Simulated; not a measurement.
AlN (rock salt, Fm-3m) under volume change, DFT-PBE with PAW potentials, scaled uniformly.

```csv
V (Å³/atom),E − E(relaxed) (meV/atom),P (GPa),gap on the k-mesh (eV)
7.672,62.8,28.64,5.15
7.925,26.5,17.63,5.04
8.178,6.3,8.15,4.73
8.431,0.0,0.00,4.44
8.684,5.7,-7.01,4.16
8.937,21.6,-13.05,3.90
9.190,46.4,-18.23,3.65
```

Question: What does a third-order Birch–Murnaghan fit give for V₀, B₀ and B′?

Answer: V₀ = 8.43 Å³/atom, B₀ = 251 GPa, B′ = 4.0.

Question: What mean response of the gap to pressure does a straight line in ln V through all seven points give, and does it hold near equilibrium?

Answer: dE_g/d ln V ≈ -8.8 eV, so dE_g/dP = −(dE_g/d ln V)/B₀ ≈ 35 meV/GPa (for the gap sampled on this mesh). This is a mean over the whole range: the gap grows much more slowly between the two smallest volumes, so the response near equilibrium is somewhat stronger.

This is a known high-pressure phase of the composition, computed here without temperature effects. The cell at zero pressure was relaxed with PBE under the symmetry of its start; phonons on a q-mesh show no instability.

Potentials: the later of the program's two PAW sets.
